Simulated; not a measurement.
With plane-wave PAW r²SCAN, Li3Sb in the cubic phase (Fm-3m; Li on 4b, Li on 8c, Sb on 4a) relaxes to a = 6.545 Å. Li on 4b has 6 nearest neighbours from 3.27 Å (octahedral); Li on 8c has 4 nearest neighbours from 2.83 Å (tetrahedral). Against the elements it lies at -0.73 eV/atom, with no fitted shifts.

It is gapped at this level: 1.10 eV (indirect). The valence maximum lies on the K–Γ line, 83 % of the way from K and the conduction minimum at X (3 equivalent valleys). HSE06 on the same cell gives 1.19 eV. Gap from r²SCAN with spin–orbit coupling: 0.91 eV. Electrons at the band edge weigh 0.27, 0.27, 0.75 mₑ (principal values). The hole mass is 0.14, 0.36, 4.0 mₑ (principal values).

An equation-of-state fit gives a bulk modulus of 33.7 GPa. Bader charges are Li +0.85 to +0.88, Sb -2.58 e.

The workflow started from a Materials Project entry (that database holds measured and hypothetical structures alike); the Crystallography Open Database files this formula in space group No. 225, but the cells were not matched. Whether it is the stable phase at ambient conditions was not checked. The r²SCAN relaxation kept the symmetry of its start; its stability against distortions is not shown here. The references are the lowest solids computed at this level, not always the standard phases. Scalar-relativistic: spin–orbit coupling is off unless named, which matters more the heavier the elements.

Potentials: the later of the program's two PAW sets.
